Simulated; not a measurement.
In PBE (plane waves, PAW), ZrGeS in the tetragonal phase (P4/nmm; Zr on 2c, Ge on 2a, S on 2c) relaxes to a = 3.651 Å, c = 8.079 Å. Against the elements it lies at -112 kJ/mol-atom, with no fitted shifts.

Electronic character: metallic (no gap).

The workflow started from a Materials Project entry (that database holds measured and hypothetical structures alike); the Crystallography Open Database files this formula in space group No. 129, but the cells were not matched. Whether it is the stable phase at ambient conditions was not checked. The PBE relaxation kept the symmetry of its start; its stability against distortions is not shown here. The run is not spin-polarised. The references are the lowest solids computed at this level, not always the standard phases. Scalar-relativistic: spin–orbit coupling is off unless named, which matters more the heavier the elements.

Potentials: the earlier of the program's two PAW sets.
